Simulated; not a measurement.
With the unnamed program at the PBE+D3(BJ) level (PAW), Ge in the hexagonal phase (P6_3/mmc; Ge on 4e, Ge on 4f) relaxes to a = 4.021 Å, c = 13.206 Å. Ge on 4e has 4 nearest neighbours from 2.46 Å (tetrahedral); Ge on 4f has 4 nearest neighbours from 2.46 Å (tetrahedral).

Electronic character: no gap, with almost no states at the Fermi level (zero-gap or semimetallic).

The first step of the workflow began from a Materials Project structure, measured or hypothetical; the Crystallography Open Database copy checked does not list it. It is not the phase usual at ambient conditions (space group No. 227). The PBE+D3(BJ) relaxation kept the symmetry of its start; its stability against distortions is not shown here. Spin–orbit coupling is left out wherever it is not named.

Potentials: the later of the program's two PAW sets.
